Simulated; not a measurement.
NaCl (rock salt, Fm-3m) under volume change, HSE06 (plane waves, PAW), scaled uniformly.

```tsv
V (Å³/atom)	E − E(relaxed) (meV/atom)	P (GPa)	gap on the k-mesh (eV)
20.539	17.2	2.96	6.87
21.216	7.2	1.81	6.72
21.893	1.7	0.84	6.58
22.570	0.0	0.01	6.45
23.247	1.5	-0.68	6.33
23.924	5.6	-1.26	6.22
24.601	12.0	-1.76	6.12
```

### Question
What does a third-order Birch–Murnaghan fit give for V₀, B₀ and B′?

### Answer
V₀ = 22.58 Å³/atom, B₀ = 25.0 GPa, B′ = 4.7.

### Question
How does the gap respond to pressure near equilibrium?

### Answer
dE_g/d ln V ≈ -4.1 eV, so dE_g/dP = −(dE_g/d ln V)/B₀ ≈ 170 meV/GPa (for the gap sampled on this mesh).

The cell was relaxed with HSE06 under the symmetry of its start.

Potentials: the earlier of the program's two PAW sets. The files were generated under PBE; for other functionals the program regenerates the frozen cores, and for LDA and PBEsol the local potential too.
